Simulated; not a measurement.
Values for one crystal, relaxed and computed with PBEsol in a plane-wave PAW code; other levels are named.

* **Volume per atom**: 10.72 Å³
* **Band gap**: 1.45 eV (indirect)
* **Valence-band maximum**: at X (k = 0.500, 0.500, 0.500 in fractions of the reciprocal vectors)
* **Hill bulk and shear moduli**: 172 and 61.0 GPa
* **Highest zone-centre frequency (without LO–TO term)**: 83.3 meV
* **Mechanical stability**: stable (all eigenvalues of C positive)
* **Formation energy from the elements (no fitted shifts)**: -2.11 eV/atom

### Question
Which of these materials gives this?
(A) TiZn2O4, Imma (Pearson symbol oI28)
(B) NaTaO3, Pnma (Na on 4c, Ta on 4b, O on 8d, O on 4c)
(C) FeBiO3, Ima2 (Bi on 4b, Fe on 4a, O on 8c, O on 4b)
(D) In2O3, corundum

### Answer
A, TiZn2O4, Imma (Pearson symbol oI28)

The first step of the workflow began from a Materials Project structure, measured or hypothetical; the Crystallography Open Database copy checked does not list it. COD files the formula under space group No. 95. Whether it is the stable phase at ambient conditions was not checked. Symmetry was held in the PBEsol relaxation; phonons show weakly imaginary modes. No spin polarisation was allowed. The references are the lowest solids computed at this level, not always the standard phases (solids in place of the gases).

Potentials: the later of the program's two PAW sets.
